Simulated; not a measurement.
SnS (Pnma), relaxed with LDA (plane waves, PAW): a = 10.987 Å, b = 3.952 Å, c = 4.187 Å, α = 90.00°, β = 90.00°, γ = 90.00°.

gap (eV): 0.51
ΔH_f (eV/atom): -0.50
B₀ by P(V) fit (GPa): 42.4
electron conductivity mass (mₑ): 0.15

Question: The same phase is relaxed and computed with PBE+D3(BJ) in the same code. What are the cell and these values now?

Answer: a = 11.159 Å, b = 4.000 Å, c = 4.262 Å, α = 90.00°, β = 90.00°, γ = 90.00°.

- gap (eV): 0.65
- ΔH_f (eV/atom): -0.52
- B₀ by P(V) fit (GPa): 34.2
- electron conductivity mass (mₑ): 0.17

Weakly bound layers, chains or molecules computed without a dispersion correction, so cells and soft constants are ill determined: SnS, Pnma (Sn on 4c, S on 4c) with LDA. All cells were relaxed under the symmetry of their starts (and spin orders); stability against distortions was not tested throughout. Spin–orbit coupling is left out wherever it is not named.

Potentials: the earlier of the program's two PAW sets. The files were generated under PBE; for other functionals the program regenerates the frozen cores, and for LDA and PBEsol the local potential too.

The program is a plane-wave DFT code.

Formation energies count from the lowest solids of the elements computed at the same level, not from gases.
